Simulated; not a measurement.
**A film clamped to a substrate in Na2S**

Level of theory: DFT PBEsol, scalar-relativistic, plane waves, PAW. Settings: plane waves to 420 eV, k-mesh 8×8×8 (Γ-centred), Gaussian smearing 0.05 eV. No spin polarisation. Energies are free energies at this smearing, counted from the undisturbed cell; pressure is positive in compression.

Zero of the scan (as given, not relaxed at this level; it stands at -0.3 GPa):

```xyz
3
Lattice="0.0000 3.2630 3.2630 3.2630 0.0000 3.2630 3.2630 3.2630 0.0000" Properties=species:S:1:pos:R:3 pbc="T T T"
Na    1.6315    1.6315    1.6315
Na    4.8945    4.8945    4.8945
S     0.0000    0.0000    0.0000
```

The cell (3 atoms, V0 = 69.48 Å³) is strained by p along both x and y and by q along z, fractional coordinates fixed. τp = (1/V0) ∂E/∂p = (σxx + σyy)(1 + p)(1 + q) and τq = (1/V0) ∂E/∂q = σzz(1 + p)², with tension positive.

| p | q | ΔE (meV/atom) | τp (GPa) | τq (GPa) |
| --- | --- | --- | --- | --- |
| 0.000 | 0.000 | 0.00 | 0.64 | 0.32 |
| -0.040 | 0.000 | 13.77 | -5.67 | -1.19 |
| 0.040 | 0.000 | 18.52 | 5.56 | 1.33 |
| 0.000 | -0.040 | 4.61 | -0.75 | -1.96 |
| 0.000 | 0.040 | 7.89 | 1.73 | 2.37 |

Question: Get the second derivatives of the energy density.

Answer: Central differences give A = ∂τp/∂p = 140 GPa (C11 + C22 + 2 C12), C = ∂τq/∂q = 54 GPa (C33) and the cross term B = ∂τq/∂p = 31 GPa (C13 + C23); ∂τp/∂q = 31 GPa must equal B, and any difference shows higher-order terms. Steps this large leave an error of some per cent of A or C in all of these, which can swamp a small B. The ions are clamped. In a cubic crystal C11 = C = 54, C12 = B/2 = 15.7 GPa and A should be 2(C11 + C12) = 140 GPa; the bulk modulus is (C11 + 2 C12)/3 = 28.5 GPa.

Question: A film of this crystal grows with z along the normal on a substrate that imposes p. How does its thickness respond, and what does the misfit cost?

Answer: Count p and q from the stress-free cell. A free surface needs τq = 0, so q = −(B/C) p = -0.58 p. The energy density left is (A − B²/C) p²/2 = M p², with the biaxial modulus M = 61 GPa; a misfit of 1 % costs 0.88 meV/atom, against 1.01 meV/atom if the thickness were held.

At p = -0.080 the energies along q are 144.9 (q = -0.080), 97.3 (q = -0.040), 68.9 (q = 0.000), 57.9 (q = 0.040), 62.5 (q = 0.080) meV/atom.

Question: Does the linear rule hold at this misfit?

Answer: A parabola through the lowest point and its neighbours has its minimum at q = 0.048, 57.6 meV/atom. With the stress left in the starting cell, τp0 and τq0, linear elasticity gives q = −(τq0 + Bp)/C = 0.041 and E = V0(τp0 p + τq0 q + Ap²/2 + Bpq + Cq²/2)/N = 51.0 meV/atom. The energies differ by more than a tenth, so the quadratic law fails here: the gap holds the anharmonic part, with some error from the wide steps. Cubic terms also shift the vertex of so wide a parabola.

Run times: 25 of the runs behind this (PBEsol single point; inputs of 3 atoms) took 1.3 to 4.3 s of wall time each (median 2.7 s), on one thread of Arm Neoverse V2. Launch command: `dft run input.yaml --threads 1 --pin off --max-ram 2560MiB --backend cpu --events-out ev --progress --plain --runs-dir out`. The hosts were shared, and the program was a development build.
